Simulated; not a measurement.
Consider the following.

RhCl$_{3}$:
```yaml
crystal:
  lattice:
    - [3.00328, 5.20157, 0.00000]
    - [-3.00328, 5.20157, 0.00000]
    - [-1.88836, 0.00000, 5.93657]
  atoms:
    - { symbol: Rh, position: [0.83335, 0.83335, 0.00000] }
    - { symbol: Rh, position: [0.16665, 0.16665, 0.00000] }
    - { symbol: Cl, position: [0.56936, 0.07912, 0.22091] }
    - { symbol: Cl, position: [0.43064, 0.92088, 0.77909] }
    - { symbol: Cl, position: [0.07912, 0.56936, 0.77909] }
    - { symbol: Cl, position: [0.92088, 0.43064, 0.22091] }
    - { symbol: Cl, position: [0.78226, 0.21774, 0.77830] }
    - { symbol: Cl, position: [0.21774, 0.78226, 0.22170] }
```

This is the r²SCAN-relaxed structure. Tensor components refer to the Cartesian frame of this cell.

**Question.** All from DFT-r²SCAN with PAW potentials, unless another level is named. Predict the formation energy from the elements (no fitted shifts).

**Answer.** -0.80 eV/atom.

**Question.** Next, the smallest direct gap on the standard path?

**Answer.** 1.96 eV.

**Question.** And the band gap?

**Answer.** 1.83 eV (indirect).

**Question.** Give the conduction-band minimum.

**Answer.** off the standard path, at k = (0.427, -0.427, -0.365).

**Question.** And the valence-band maximum?

**Answer.** at Y (k = 0.500, 0.500, 0.000).

Space group C2/m. The first step of the workflow began from a Materials Project structure, measured or hypothetical; the Crystallography Open Database files this formula in space group No. 12, but the cells were not matched. Whether it is the stable phase at ambient conditions was not checked. The r²SCAN relaxation kept the symmetry of its start; whether a distortion lowers the energy is not shown. The run is not spin-polarised. A crystal of weakly bound layers computed without a dispersion correction: the cell and the soft elastic constants depend strongly on that. The references are the lowest solids computed at this level, not always the standard phases (solids in place of the gases). Spin–orbit coupling is left out wherever it is not named.

Potentials: the later of the program's two PAW sets.
